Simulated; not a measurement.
Phonons of zincblende-structured PaTe

Method: PBEsol, scalar-relativistic; collinear spin; PAW, 420 eV, Gaussian smearing of 0.15 eV; PAW files: the program's generated set soft_2.

```
CELL_PARAMETERS angstrom
0.00000 3.43285 3.43285
3.43285 0.00000 3.43285
3.43285 3.43285 0.00000
ATOMIC_POSITIONS crystal
Pa 0.00000 0.00000 0.00000
Te 0.25000 0.25000 0.25000
```

This is a trial structure: such lanthanide and actinide compounds mostly take the rock-salt structure.

Moments typed, the run going on from the state of an earlier one (μB, in the order of the atoms): 1.54, 0.0.

The spin moment ends at 2.18 μB for each cell as shown.

Force constants come from finite displacements in a 2×2×2 supercell (the unit cell's 8×8×8 k-mesh, folded to it); the long-range dipole term is not included. Points in reciprocal vectors of this cell: Γ = (0.000, 0.000, 0.000), X = (-0.500, -0.500, 0.000), U = (-0.375, -0.375, 0.250), K = (-0.375, 0.000, 0.375), L = (0.000, 0.000, 0.500), W = (-0.500, -0.250, 0.250).

Question: Is the structure dynamically stable along this path, and where does the spectrum end?

Answer: No: a branch is imaginary, down to 49i cm⁻¹ at W. The highest frequency is 154 cm⁻¹, at W. Points that don't fit the supercell are interpolated.

Frequencies at the named points (cm⁻¹, imaginary ones negative):
```
point                ω (cm⁻¹)
    Γ       0 0 0 149 149 149
    X  -45 -45 78 124 152 152
    U  -49 -40 77 123 152 153
    K  -49 -40 77 123 152 153
    L  -26 -26 43 136 150 150
    W  -49 -43 81 121 152 154
```

The crystal is a metal or nearly so; low and unstable modes depend on mesh and smearing.

Run time: 7.8 min on 4 threads of Arm Neoverse V2 (shared host), peak memory 5.2 GiB.

No spin–orbit coupling, a notable omission for heavy elements. Site moments are of spin, integrated over atomic spheres. Only parallel moments were tried, so the real magnetic order may be another.
